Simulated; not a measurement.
**Question.** Each is relaxed and computed with an electronic-structure code at the HSE06 level (PAW). Which is the only one with a gap?
A. HfSi, rock salt
B. TiGe, rock salt
C. ZrSi, rock salt
D. MgO, rock salt

**Answer.** D, MgO, rock salt. MgO: gap 6.56 eV (direct); ZrSi: metal; TiGe: metal; HfSi: metal. Constructed cells (a structure type filled with these elements, in neither database checked): ZrSi, rock salt; TiGe, rock salt; HfSi, rock salt. All cells were relaxed under the symmetry of their starts (and spin orders); stability against distortions was not tested throughout. Rows with no word on spin ran without spin polarisation. Spin–orbit coupling is left out wherever it is not named.

Potentials: the later of the program's two PAW sets.
